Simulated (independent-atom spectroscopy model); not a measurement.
SmCr₂B₆: X-ray fluorescence

Material: SmCr₂B₆, density 6.348 g/cm³ (from a DFT-relaxed cell). Calculated with the Sherman equation for a thick sample under monochromatic light: primary fluorescence only, ideal detector. Only a fixed set of main lines is modelled (Kα, Kβ; from Sc Lℓ, Lη, Lα, Lβ1-4,6,15, Lγ1-3; from Gd Mα and Mβ, which are rough), and Siegbahn partners within 80 eV are merged at their weighted mean. Lines under 1 keV or 0.3 % are left out.

Conditions: 8.048 keV photons, incidence 30°, take-off 60° from the surface.

```
energy (keV)  assignment  relative intensity  depth (μm)
       4.993       Sm Lℓ                 2.4         2.0
       5.412    Cr Kα1,2               100.0         2.1
       5.589       Sm Lη                0.90         2.1
       5.633    Sm Lα1,2                63.1         2.1
       5.947    Cr Kβ1,3                13.6         2.2
       6.196      Sm Lβ4                 3.0         1.8
       6.206      Sm Lβ1                29.6         1.8
       6.317      Sm Lβ3                 4.4         1.8
       6.370      Sm Lβ6                0.51         1.8
       6.587   Sm Lβ2,15                 9.2         1.9
       7.183      Sm Lγ1                 4.9         1.7
       7.482    Sm Lγ2,3                 1.6         1.7
```

The depth is the 1/e sampling depth of each line in this geometry.

No peak is listed for B: its lines are not excited, lie outside the range or fall under the cut.
